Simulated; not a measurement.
The relaxed structure here is a generated cell of WC: the first start was made by placing the elements on the sites of a structure type, and the end was not matched to a known phase here, so it may be hypothetical. Known forms of WC include space group No. 187.

The end point of a relaxation of WC. Space group P6/mmm (No. 191). Level of theory: PBE (plane waves to 420 eV, PAW, scalar-relativistic).

Space group P6/mmm (No. 191); a = b = 5.2922 Å, c = 3.0936 Å, α = β = 90.00°, γ = 120.00°

| atom | site | symmetry | x | y | z |
|---|---|---|---|---|---|
| W | 3f | mmm | 0.0000 | 0.5000 | 0.0000 |
| C | 1a | 6/mmm | 0.0000 | 0.0000 | 0.0000 |
| C | 2d | -6m2 | 0.3333 | 0.6667 | 0.5000 |

For WC, the volume per atom is 12.51 Å³, the band gap is zero (metallic) and the density of states at the Fermi level is about 0.61 states/eV/atom (0.05 eV Fermi–Dirac broadening, 10×10×15 k-mesh). The shortest distances is C–W 2.17 Å; W–W 2.65 Å; C–C 3.06 Å and the k-mesh is 10×10×15.

Band energies at high-symmetry points (eV from the Fermi level; labels of this space group; no spin-orbit coupling), from −5 eV up to 1.1 eV:

| point | energies |
|---|---|
| Γ | -3.94 -3.94 -3.48 -3.48 -1.79 -1.01 -1.01 -0.35 -0.35 0.15 |
| M | -4.73 -4.69 -4.27 -3.75 -3.59 -1.30 -0.95 0.26 0.43 0.45 0.51 1.02 |
| K | -4.58 -4.27 -4.27 -2.87 -2.87 -1.00 0.88 0.88 |
| A | -4.30 -4.30 -3.17 -2.90 -2.90 -2.07 -1.49 -1.49 -0.66 -0.66 0.23 0.90 |
| L | -4.83 -4.75 -4.09 -3.31 -2.55 -1.34 -1.31 0.24 0.67 0.87 0.88 0.99 |
| H | -4.82 -4.82 -4.73 -4.25 -4.25 -2.98 -1.03 0.08 0.08 0.26 0.26 |

No spin polarisation in the result.

The run could not lower the symmetry of its start; a shaken copy of this end point relaxes with PBE to P-6m2 (No. 187), 1.29 eV/atom lower.
